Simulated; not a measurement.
The slice is one period of a {100} plane through atoms; its size isn't given.

Level of theory: PBEsol (plane waves to 420 eV, PAW, scalar-relativistic). These are valence fields of a PAW run, semicore shells included where kept as valence: close to a nucleus they are smooth pseudo fields.

```
|@@@@%#+=-:.           .:-=+#%@@@|
|@@@%#*+=-:.           .:-=+*#%@@|
|@@%%#*=-::.           .::-=*#%%@|
|%%##*+=-:..           ..:-=+*##%|
|##**+=-::..     .     ..::-=+**#|
|+++==-::.................::-==++|
|===--::......:::::::......::--==|
|---:::.....:::-----:::.....:::--|
|::::......::--=====--::......:::|
|.........::-==+++++==-::........|
|.     ..::-=+**###**+=-::..     |
|      ..:-=+*##%%%##*+=-:..     |
|      .::-=*#%%@@@%%#*=-::.     |
|      .:-=+*#%@@@@@%#*+=-:.     |
|      .:-=+#%@@@@@@@%#+=-:.     |
|     ..:-=+#%@@@@@@@%#+=-:..    |
|      .:-=+#%@@@@@@@%#+=-:.     |
|      .:-=+*#%@@@@@%#*+=-:.     |
|      .::-=*#%%@@@%%#*=-::.     |
|      ..:-=+*##%%%##*+=-:..     |
|.     ..::-=+**###**+=-::..     |
|.........::-==+++++==-::........|
|::::......::--=====--::......:::|
|---:::.....:::-----:::.....:::--|
|===--::......:::::::......::--==|
|+++==-::.................::-==++|
|##**+=-::..     .     ..::-=+**#|
|%%##*+=-:..           ..:-=+*##%|
|@@%%#*=-::.           .::-=*#%%@|
|@@@%#*+=-:.           .:-=+*#%@@|
|@@@@%#+=-:.           .:-=+#%@@@|
|@@@@%#+=-:..         ..:-=+#%@@@|
```
Scale: ten equal steps from -0.88 (start of ' ') to 0.88 (end of '@'), in the order ' .:-=+*#%@'. Values: log₁₀ of the valence density in e/Å³. The map has 32 points along u (one character each, u = 0 at the left) and 32 along v (v = 0 in the bottom row). The scale is logarithmic, as a density can span decades between atoms and voids.

```
|xxxx9999752100000000012579999xxx|
|xxx899987420000000000024789998xx|
|xx89999863100000000000136899998x|
|99999987421000000000001247899999|
|99999875310000011110000135789999|
|99998753100011222221100013578999|
|99887531100123455543210011357889|
|77764311011346777776431101134677|
|55432100113578899988753110012345|
|22211000135789999999875310001122|
|11000001357899999999987531000011|
|00000012478999999999998742100000|
|000000136899998xxx89999863100000|
|00000024789998xxxxx8999874200000|
|0000012579999xxxxxxx999975210000|
|0000012579999xxxxxxx999975210000|
|0000012579999xxxxxxx999975210000|
|00000024789998xxxxx8999874200000|
|000000136899998xxx89999863100000|
|00000012478999999999998742100000|
|11000001357899999999987531000011|
|22211000135789999999875310001122|
|55432100113578899988753110012345|
|77764311011346777776431101134677|
|99887531100123455543210011357889|
|99998753100011222221100013578999|
|99999875310000011110000135789999|
|99999987421000000000001247899999|
|xx89999863100000000000136899998x|
|xxx899987420000000000024789998xx|
|xxxx9999752100000000012579999xxx|
|xxxx9999752100000000012579999xxx|
```
Scale: ten equal steps from 0.03 (start of '0') to 0.82 (end of '9'), in the order '0123456789'. Values: electron localisation function (ELF). The map has 32 points along u (one character each, u = 0 at the left) and 32 along v (v = 0 in the bottom row). Points within 0.4 Å of a nucleus are blanked (x), as the pseudised field means little there.

Problem. Which relaxed crystal do these maps come from?
(A) HfO₂ (fluorite)
(B) hypothetical TeO₂ (fluorite)
(C) hypothetical Ag₂S (anti-fluorite)

Solution. A, HfO₂ (fluorite). Atoms on the slice: O at (0.00, 0.00); O at (0.50, 0.50)

Ag2S was placed on the fluorite prototype; in this space group it isn't among the measured cells at hand, so it is a hypothetical phase, unless it forms under other conditions; the measured ambient cells at hand have space group No. 14. All were relaxed with their symmetry unable to fall. At this level the bands of Ag2S touch or barely overlap. HfO2 is run without spin polarisation. Spin-orbit coupling is left out. TeO2 was placed on the fluorite prototype; in this space group it isn't among the measured cells at hand, so it is a hypothetical phase, unless it forms under other conditions; the measured ambient cells at hand have space group No. 19 or 61 or 92. This is a high-temperature form of HfO2.
